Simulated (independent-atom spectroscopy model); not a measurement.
# X-ray reflectivity of SiC / Cr / Al₂O₃

Model calculation of the specular X-ray reflectivity by Parratt recursion with Névot-Croce roughness and Henke factors; no beam divergence or background; θ is the grazing angle of incidence, not 2θ. Photon energy 10000 eV; layers from the top.

```
layer  density (g/cm³)  thickness (nm)  roughness of its top (nm)
  SiC             3.04            19.3                       0.66
   Cr             6.91            5.12                       0.35
Al₂O₃             3.95       substrate                       0.84
```

```
θ (°)  log₁₀ R
 0.08     0.00
 0.11    -0.01
 0.14    -0.01
 0.17    -0.01
  0.2    -0.03
 0.23    -0.19
 0.26    -0.73
 0.29    -0.58
 0.32    -0.87
 0.35    -1.51
 0.38    -1.50
 0.41    -1.32
 0.44    -1.45
 0.47    -1.88
  0.5    -2.51
 0.53    -2.32
 0.56    -2.16
 0.59    -2.30
 0.62    -2.74
 0.65    -3.77
 0.68    -3.98
 0.71    -3.38
 0.74    -3.26
 0.77    -3.27
  0.8    -3.39
 0.83    -3.75
 0.86    -4.64
 0.89    -4.04
 0.92    -3.53
 0.95    -3.40
 0.98    -3.53
 1.01    -3.91
 1.04    -4.30
 1.07    -3.99
  1.1    -3.77
 1.13    -3.79
 1.16    -4.02
 1.19    -4.47
 1.22    -4.75
 1.25    -4.47
```

The reflectivity stays below one half from 0.26° on. Away from its ends the grid shows 7 minima deeper than 0.02 in log₁₀ R, and log₁₀ R is -4.5 at 1.25°.
